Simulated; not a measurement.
LiTaO3 in space group R3c (No. 161; Li on 6a, Ta on 6a, O on 18b) under volume change, DFT-PBEsol with PAW potentials, shape and atoms relaxed at each volume.

```csv
V (Å³/atom),E − E(relaxed) (meV/atom),P (GPa),gap on the k-mesh (eV)
9.557,39.9,14.60,4.15
9.872,16.8,9.02,4.03
10.187,4.0,4.16,3.91
10.502,0.0,0.00,3.80
10.817,3.5,-3.48,3.70
11.132,13.1,-6.19,3.65
11.447,27.3,-8.12,3.60
```

**Question.** What does a third-order Birch–Murnaghan fit give for V₀, B₀ and B′?

**Answer.** V₀ = 10.50 Å³/atom, B₀ = 121 GPa, B′ = 5.3.

**Question.** What slope does a straight line through all seven gaps against ln V have, and what mean pressure coefficient follows with the fitted B₀?

**Answer.** dE_g/d ln V ≈ -3.1 eV, so dE_g/dP = −(dE_g/d ln V)/B₀ ≈ 25 meV/GPa (for the gap sampled on this mesh). This is a mean over the whole range: the gap changes faster around V₀ and under compression than in the most expanded cells.

The PBEsol relaxation kept the symmetry of its start. No spin polarisation was allowed. Scalar-relativistic: spin–orbit coupling is off unless named, which matters more the heavier the elements.

Potentials: the later of the program's two PAW sets.
